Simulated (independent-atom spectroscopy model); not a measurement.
## Ion backscattering of Ba₂LaCu₃O₈

Material: Ba₂LaCu₃O₈, density 6.525 g/cm³ (from a DFT-relaxed cell). Calculated for a thin film: kinematic factor at the mean atomic weight, Rutherford cross section in the laboratory frame with L'Ecuyer screening, area = atoms × cross section. Energy loss, isotope splitting and nuclear resonances are left out, resolution is ideal, and atoms about as light as the ion give no peak.

Conditions: 2 MeV ⁷Li ions, scattering angle 170°.

```
energy (keV)  assignment  relative intensity  kinematic factor  cross section (b/sr)
         309           O                 5.5            0.1544                 0.124
        1288          Cu                39.8            0.6440                  2.41
        1633          Ba               100.0            0.8163                  9.08
        1636          La                51.8            0.8182                  9.41
```

Q: How do the shares of the listed intensity compare with the atomic fractions?

A: Ba: 50.7 % of the intensity, 14.3 % of the atoms; La: 26.3 % of the intensity, 7.1 % of the atoms; Cu: 20.2 % of the intensity, 21.4 % of the atoms; O: 2.8 % of the intensity, 57.1 % of the atoms. The Rutherford cross section grows roughly as Z².
